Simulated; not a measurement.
GaN (rock salt, space group No. 225) under volume change, the unnamed program at the PBE level (PAW), scaled uniformly.

| V (Å³/atom) | E − E(relaxed) (meV/atom) | P (GPa) |
|---|---|---|
| 8.844 | 61.5 | 24.60 |
| 9.136 | 25.8 | 14.99 |
| 9.427 | 6.1 | 6.87 |
| 9.719 | 0.0 | 0.02 |
| 10.010 | 5.4 | -5.77 |
| 10.302 | 20.4 | -10.65 |
| 10.593 | 43.7 | -14.75 |

**Question.** What does a third-order Birch–Murnaghan fit give for V₀, B₀ and B′?

**Answer.** V₀ = 9.72 Å³/atom, B₀ = 209 GPa, B′ = 4.6.

Space group Fm-3m (rock salt). This is a known high-pressure phase of the composition, computed here at zero pressure and temperature. The PBE relaxation kept the symmetry of its start; phonons on a q-mesh show no instability.

Potentials: the later of the program's two PAW sets.
